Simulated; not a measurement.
Structure relaxation, NiSb

The start is a generated trial cell of NiSb in the CsCl structure type. A full variable-cell relaxation at zero pressure is run with PBE (plane waves to 420 eV, PAW, scalar-relativistic). The first steps use a coarse 10×10×10 k-mesh.

Initial structure:
```
CELL_PARAMETERS angstrom
      3.11977     0.00000     0.00000
      0.00000     3.11977     0.00000
      0.00000     0.00000     3.11977
ATOMIC_POSITIONS crystal
  Ni 0.00000 0.00000 0.00000
  Sb 0.50000 0.50000 0.50000
```
Spin-polarised start, with parallel moments on Ni.

How much energy is released per atom?

0.12 eV/atom.

How does the volume per atom move from start to end?

+14.5 %, from 15.18 to 17.38 Å³/atom.

How do the shortest distances between atoms change?

The closest pairs of elements (up to four, under 3.6 Å), start → end: Ni–Sb 2.70 → 2.83 Å; Ni–Ni 3.12 → 3.26 Å; Sb–Sb 3.12 → 3.26 Å.

Give the final cell and atomic positions.


Space group Pm-3m (No. 221); a = 3.2637 Å, b = 3.2637 Å, c = 3.2637 Å, α = 90.00°, β = 90.00°, γ = 90.00°

```json
[
 {"atom": "Ni", "site": "1a", "symmetry": "m-3m", "x": "0.0000", "y": "0.0000", "z": "0.0000"},
 {"atom": "Sb", "site": "1b", "symmetry": "m-3m", "x": "0.5000", "y": "0.5000", "z": "0.5000"}
]
```

The space group stays Pm-3m (No. 221) (the run could not lower it); the end is CsCl type, with 2 atoms in the primitive cell. Final values are on a 14×14×14 k-mesh of the relaxed cell. No spin polarisation in the result: the starting moments vanished. The relaxed primitive cell holds an odd number of electrons. A magnetic state may lie lower.

The run could not lose the symmetry of its start: the end is stationary, and may be a saddle point rather than a minimum.

All atoms sit on sites fixed by symmetry, so only the cell could relax.

The relaxed structure here is a generated cell of NiSb: the first start was made by placing the elements on the sites of a structure type, and the end was not matched to a known phase here, so it may be hypothetical.
